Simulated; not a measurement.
Crystals of one structure type (rock salt) and one family of elements, relaxed and computed with an electronic-structure code at the PBEsol level (PAW).

```csv
crystal,V (Å³/atom),B₀ by P(V) fit (GPa)
LuN,12.99,184
YAs,23.74,82.5
ScBi,26.20,64.4
LaP,26.71,77.4
LaAs,28.52,70.9
LuBi,28.84,?
LaSb,33.58,57.1
```

Q: Fit a straight line to ln B₀ against ln V and predict the withheld value.

A: Least squares on the 6 shown rows: ln B₀ = -1.25 × ln V + (8.397), with a scatter of 7 %. For LuBi this gives 66.3. The run itself gave 61.1, lower than the line by slightly more than the scatter.

Standing as an ambient phase not checked: LuN, rock salt; YAs, rock salt; ScBi, rock salt; LaP, rock salt; LaAs, rock salt; LuBi, rock salt; LaSb, rock salt. All cells were relaxed under the symmetry of their starts (and spin orders); stability against distortions was not tested throughout. Rows with no word on spin ran without spin polarisation. Spin–orbit coupling is left out wherever it is not named.

Potentials: the later of the program's two PAW sets.
